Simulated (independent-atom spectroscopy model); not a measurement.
YNiC₂: X-ray fluorescence

Material: YNiC₂, density 5.882 g/cm³ (from a DFT-relaxed cell). Simulated primary fluorescence of a thick homogeneous sample (Sherman equation, xraylib cascade cross sections); no secondary enhancement or detector response. Only a fixed set of main lines is modelled (Kα, Kβ; from Sc Lℓ, Lη, Lα, Lβ1-4,6,15, Lγ1-3; from Gd Mα and Mβ, which are rough), and Siegbahn partners within 80 eV are merged at their weighted mean. Lines under 1 keV or 0.3 % are left out.

Conditions: 22.163 keV photons, incidence 45°, take-off 45° from the surface.

```
energy (keV)  assignment  relative intensity  depth (μm)
       7.472    Ni Kα1,2                10.2         8.9
       8.265    Ni Kβ1,3                 1.7          11
      14.933     Y Kα1,2               100.0          17
      16.734     Y Kβ1,3                18.6          19
      17.013       Y Kβ2                 2.6          20
```

The depth is the 1/e sampling depth of each line in this geometry.

No peak is listed for C: its lines are not excited, lie outside the range or fall under the cut.
